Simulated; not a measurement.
LaN (rock salt), relaxed and computed with several functionals (plane waves, PAW).

```csv
functional,a (Å),gap (eV),ΔH_f (eV/atom),B₀ by P(V) fit (GPa)
r²SCAN,5.305,0.20,-1.51,130
PBEsol,5.251,none,-1.36,129
PBE,5.311,none,-1.26,121
```

Built on a structure type that need not be the filed one of that space group: LaN, rock salt. Standing as an ambient phase not checked: LaN, rock salt. Unstable at this level: LaN, rock salt with PBEsol. All cells were relaxed under the symmetry of their starts (and spin orders); stability against distortions was not tested throughout. Scalar-relativistic: spin–orbit coupling is off unless named, which matters more the heavier the elements.

Potentials: the later of the program's two PAW sets.

The program is a plane-wave DFT code.

Formation energies count from the lowest solids of the elements computed at the same level, not from gases.
